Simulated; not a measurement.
Input:

Input:
```yaml
crystal:
  lattice:
    - [1.748402008, 1.00944037, 5.8253545093]
    - [-1.748402008, 1.00944037, 5.8253545093]
    - [0.0, -2.0188807399, 5.8253545093]
  atoms:
    - { symbol: Lu, position: [0.2413496955, 0.2413496955, 0.2413496955] }
    - { symbol: Lu, position: [0.7586503045, 0.7586503045, 0.7586503045] }
    - { symbol: C, position: [0.5, 0.5, 0.5] }
kpoints:
  mp_grid: { grid: [14, 14, 14] }
  band_path:
    path:
      - [[0.0, 0.0, 0.0], [0.5, 0.5, 0.5], [0.8133151179, 0.1866848821, 0.5]]  # Γ-T-H_2
      - [[0.5, -0.1866848821, 0.1866848821], [0.5, 0.0, 0.0], [0.0, 0.0, 0.0], [0.3433424411, -0.3433424411, 0.0]]  # H_0-L-Γ-S_0
      - [[0.6566575589, 0.0, 0.3433424411], [0.5, 0.0, 0.5], [0.0, 0.0, 0.0]]  # S_2-F-Γ
    npoints: 16
hamiltonian:
  xc: r2scan
  pseudopotentials: { kind: paw }
scf:
  n_extra_bands: 8
  convergence: { dr2_threshold: 0.0000000001 }
  occupations: { method: gaussian, width: 0.05 }
checkpoint: { write: metal.run }
output:
  forces: true
  stress: true
  eigenvalues: true
  cutoff_correction: 700 eV
  dos:
    e_range: [-15.0, 12.0]
    de: 0.05
    nscf_kmesh: { grid: [21, 21, 21] }
    projected: { site_lists: { cell: [C, Lu] } }
```

Output (shortened):

```
basis.fft_grid_basis auto: the FFT boxes are laid along the combinations [[1, 0, -1], [0, 1, -1], [0, 0, 1]] of the cell's own vectors, 3.497, 3.497 and 6.165 …
Lu: projections on atomic orbitals take those of the free atom [Kr 4d10] 4f14 5s2 5p6 5d1 6s2, of charge +0.00 (hamiltonian.pseudopotentials.projection_atoms) …
Pseudopotential: Lu, paw, valence charge 25
Pseudopotential: C, paw, valence charge 4
Functional definition: r2SCAN
Crystal: 3 atoms, lattice volume = 61.687 Å³
Basis set: ecut = 500 eV, 1545 PW (Γ), FFT grids on a1−a3, a2−a3, a3, exchange–correlation on 108×108×180 points (64 copies of the dense FFT grid, shifted against one another)
Bands: 35, of which v1, the nominal top of the filled ones, is band 27 counted from 1 (26 counted from 0)
Symmetry: 12 space group operations
Space group: R-3m (ITA 166), of the structure as read, at distance tolerance 4.0e-5 Å
k-points: 288 of 2744
SCF iter   1: F=—  HF=-29740.536806 eV  |F-HF|=—  |Δ(HF+E_count)|=         —  Δρ=1.24e-2  dr2=7.62e-2  dr2_τ=1.39e-1  ethr=1.77e-3  ⟨swp⟩=5.9  Hψ=41024  notcnv=0  defer=100
preconditioner: auto → Kerker (q_TF=auto, 2.668 Å⁻¹)
SCF iter   2: F=—  HF=-29740.568651 eV  |F-HF|=—  |Δ(HF+E_count)|=   3.18e-2  Δρ=8.02e-3  dr2=3.23e-2  dr2_τ=6.46e-3  ethr=1.41e-4  ⟨swp⟩=3.0  Hψ=23046  notcnv=0  defer=842
SCF iter   3: F=—  HF=-29740.549760 eV  |F-HF|=—  |Δ(HF+E_count)|=   1.89e-2  Δρ=5.28e-3  dr2=1.64e-2  dr2_τ=5.23e-4  ethr=5.99e-5  ⟨swp⟩=2.5  Hψ=21266  notcnv=0  defer=843
SCF iter   4: F=—  HF=-29740.553037 eV  |F-HF|=—  |Δ(HF+E_count)|=   3.28e-3  Δρ=1.56e-3  dr2=2.66e-3  dr2_τ=9.48e-5  ethr=3.04e-5  ⟨swp⟩=2.0  Hψ=16176  notcnv=0  defer=843
SCF iter   5: F=—  HF=-29740.552810 eV  |F-HF|=—  |Δ(HF+E_count)|=   2.27e-4  Δρ=7.55e-4  dr2=6.68e-4  dr2_τ=4.91e-5  ethr=4.92e-6  ⟨swp⟩=2.0  Hψ=14719  notcnv=0  defer=843
SCF iter   6: F=—  HF=-29740.552803 eV  |F-HF|=—  |Δ(HF+E_count)|=   6.94e-6  Δρ=2.35e-4  dr2=8.54e-5  dr2_τ=1.89e-6  ethr=1.24e-6  ⟨swp⟩=2.0  Hψ=14719  notcnv=0  defer=843
SCF iter   7: F=—  HF=-29740.552801 eV  |F-HF|=—  |Δ(HF+E_count)|=   2.34e-6  Δρ=6.21e-5  dr2=1.17e-5  dr2_τ=1.17e-7  ethr=1.58e-7  ⟨swp⟩=2.3  Hψ=12855  notcnv=0  defer=843
SCF iter   8: F=—  HF=-29740.552799 eV  |F-HF|=—  |Δ(HF+E_count)|=   1.19e-6  Δρ=5.15e-5  dr2=2.73e-6  dr2_τ=8.60e-8  ethr=2.16e-8  ⟨swp⟩=2.0  Hψ=13071  notcnv=0  defer=843
SCF iter  13: F=-29740.552799 eV  HF=-29740.552799 eV  |F-HF|=1.82e-11  |Δ(HF+E_count)|=  4.73e-11  Δρ=2.13e-7  dr2=2.18e-11  dr2_τ=1.30e-12  ethr=1.00e-12  ⟨swp⟩=10.9  Hψ=51760  notcnv=0
SCF 1 converged in 13 iterations: F = -29740.552799 eV  dr2 = 2.18e-11
NSCF: frozen V_eff on 115 k-points
NSCF: frozen V_eff on 891 k-points
SCF converged after 13 iterations
Free energy (F): -29740.552799 eV
Harris-Foulkes:  -29740.552799 eV  (|F-HF|=1.82e-11)
Internal energy: -29740.550410 eV  (E = F + TS)
E sigma→0 (E₀):  -29740.551605 eV
Entropy (-TS):   -0.002389 eV (-0.796 meV/atom)
Estimated correction to a cutoff of 700 eV: -0.005891 eV
Fermi energy:    13.662824 eV
--- Per-component energies (eV) ---
  E_band       = 23.664575
  E_kinetic    = 928.908299
  E_local      = -13807.841856  (includes V_loc(G=0)·N_el)
  E_nonlocal   = 1164.565982
  E_hartree    = 5817.549503
  E_xc         = -477.587762
  E_vxc        = -650.797250  (∫ρ·V_xc dr)
  E_paw        = -14867.449358  (= ΣΔE_a)
  E_vpaw       = 718.648190  (= ΣTr[D̂ρ^β])
  E_aug_tail   = 0.000026  (compensation charges beyond the density's cutoff)
  E_vtau       = 35.082213  (kinetic-family band-sum trace: ∫τ·v_τ [+ j·A + Jᵃ·Aᵃ] dr)
  E_ewald      = -8500.025516
  E_core_change = 1.330272  (= ΣΔE_core)
  E_smearing   = -0.002389  (= −TS)
  E_closure    = 0.000000  (closes the sum)
  Σ components = -29740.552799   (vs F -29740.552799, Δ=0.00e0)
  [band-id]    e_kinetic+e_local+e_nonlocal+2·e_hartree+e_vxc+e_vpaw+e_augmentation_tail+e_vtau = 23.664611   (vs E_band 23.664575, Δ=3.63e-5)
--- Forces (eV/Å), atoms counted from 1 ---
  atom   1  Lu     0.00000000     0.00000000     0.00023896
  atom   2  Lu     0.00000000     0.00000000    -0.00023896
  atom   3  C      0.00000000     0.00000000     0.00000000
  max |Σ_I F_I| component: 0.0 eV/Å
--- Stress (GPa, compression-positive) ---
        0.002774       0.000000       0.000000
        0.000000       0.002774       0.000000
        0.000000       0.000000       0.001668
  P = ⅓ Tr σ = 0.0024 GPa (0.024 kbar)
--- Band table (eV; the first three rows and the last of 288) ---
  k-point 0: bands = ["-43.5550", "-43.5210", "-13.9100", "-13.4776", "-13.4776", "-13.4141", "-13.4141", "-13.3877", "2.8876", "9.0187", "9.1780", "9.1780", "9.2246", "9.2337", "9.2812", "9.2812", "9.3119", "9.3462", "9.3462", "9.3544", "9.3586", "9.3629", …
  k-point 1: bands = ["-43.5537", "-43.5206", "-13.9024", "-13.4991", "-13.4832", "-13.4323", "-13.4171", "-13.3885", "2.9488", "9.0469", "9.1669", "9.1811", "9.2340", "9.2362", "9.2805", "9.2822", "9.3143", "9.3437", "9.3453", "9.3512", "9.3542", "9.3600", …
  k-point 2: bands = ["-43.5500", "-43.5192", "-13.8813", "-13.5564", "-13.4988", "-13.4817", "-13.4260", "-13.3941", "3.1175", "9.1043", "9.1495", "9.1899", "9.2434", "9.2522", "9.2799", "9.2849", "9.3198", "9.3376", "9.3386", "9.3425", "9.3479", "9.3519", …
  k-point 287: bands = ["-43.5507", "-43.5253", "-13.8068", "-13.5008", "-13.4675", "-13.4675", "-13.4243", "-13.4243", "3.0558", "8.4963", "9.1841", "9.1841", "9.2459", "9.2555", "9.2956", "9.2956", "9.3022", "9.3289", "9.3347", "9.3347", "9.3425", "9.3425", …
```

Cost: around 4 core-minutes (rough) on shared cores.

The workflow started from a Materials Project entry (that database holds measured and hypothetical structures alike); the Crystallography Open Database copy checked does not list it. Its standing as an ambient phase is unchecked. Symmetry was held in the r²SCAN relaxation; its stability against distortions is not shown here. Scalar-relativistic: spin–orbit coupling is off unless named, which matters more the heavier the elements.

Potentials: the later of the program's two PAW sets.

The program is a plane-wave DFT code.
